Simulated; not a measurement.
# Calculated quadrupolar parameters for AlRu under strain

The cell is an entry of the Crystallography Open Database (COD), relaxed with PBE at fixed cell and then changed (z stretched by 1 %, ions relaxed).

```
CELL_PARAMETERS angstrom
2.99160 0.00000 0.00000
0.00000 2.99160 0.00000
0.00000 0.00000 3.02152
ATOMIC_POSITIONS crystal
Al 0.00000 0.00000 0.00000
Ru 0.50000 0.50000 0.50000
```

Atoms are numbered from 1 in the order listed; like atoms form one site, named after its first atom.

Computed with an electronic-structure code: DFT, PBE, plane waves and PAW, scalar-relativistic, 420 eV cutoff, Γ-centred 16×16×16 k-points, Fermi–Dirac smearing 0.05 eV.

C_Q = eQV_zz/h, which is 24.18 MHz for Q = 1 b and V_zz = 10²¹ V/m²; η = (V_xx − V_yy)/V_zz.

27Al: I = 5/2, Q = 146.6 mb; Ru-99: I = 5/2, Q = 79.00 mb. Q values from Pyykkö, Mol. Phys. 116, 1328 (2018).

| site | atoms (order as listed) | first shell | V_xx, V_yy, V_zz (10²¹ V/m²) | η | C_Q (MHz) |
| --- | --- | --- | --- | --- | --- |
| Al | 1 | 8 Ru at 2.60 Å, 6 Al at 2.99–3.02 Å | 0.00, 0.00, 0.00 | – | ≈0 |
| Ru | 2 | 8 Al at 2.60 Å, 6 Ru at 2.99–3.02 Å | -0.22, -0.22, 0.43 | 0.00 | 0.824 |

An axis of threefold or higher order runs through Ru, so V_zz lies along it and η is zero.

The run finds no gap above 0.1 eV (a metal, or nearly one), so the gradients can move by 10 % or more with the k-mesh. Without spin–orbit coupling (the program notes it for Ru) the gradients can shift by some per cent, and by up to a factor of two, as the program warns. With these PAW files V_zz is typically within 2 to 3 % of all-electron values, but misses above 10 % occur on Ru.

The relaxation (1 step) took 7.1 s of wall time (7.1 s of CPU time) and 0.51 GiB at its peak, on 1 thread of Intel Xeon 6975P-C (Granite Rapids) (x86_64; 16 cores open to the job, memory cap 3.0 GiB, no GPU), a shared host with a load of 0.5 a core.
